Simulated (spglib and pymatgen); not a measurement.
# C structure problem

A powder of C is trigonal.

Simulated powder pattern, Cu Kα1, λ = 1.54056 Å (kinematic, ideal powder, no thermal factors, no anomalous dispersion; the 18 strongest lines at most, above 1 %, up to 2θ = 90°):

| 2θ (°) | I/Imax (%) |
|---|---|
| 7.98 | 100 |
| 16.01 | 8.2 |
| 24.11 | 19 |
| 32.34 | 4.2 |
| 42.55 | 1.2 |
| 43.90 | 1.7 |
| 44.70 | 1.3 |
| 49.38 | 1.2 |
| 82.76 | 1.4 |

What lattice and cell parameters give these lines?

Centring R, a = b = 2.4563 Å, c = 33.1909 Å, α = β = 90.00°, γ = 120.00°. Lines: 7.98° (0003), 16.01° (0006), 24.11° (0009), 32.34° (0 0 0 12), 42.55° (1 0 -1 1), 43.90° (1 0 -1 4), 44.70° (0 1 -1 5), 49.38° (0 0 0 18), 82.76° (1 1 -2 9). The structure behind the pattern has space group R-3m, hexagonal axes (No. 166); the lines alone need not fix it.

The structure is the DFT-relaxed one (GGA, GGA+U or r2SCAN) of Materials Project entry mp-569304. (spglib and pymatgen; tolerance 0.01 Å.)
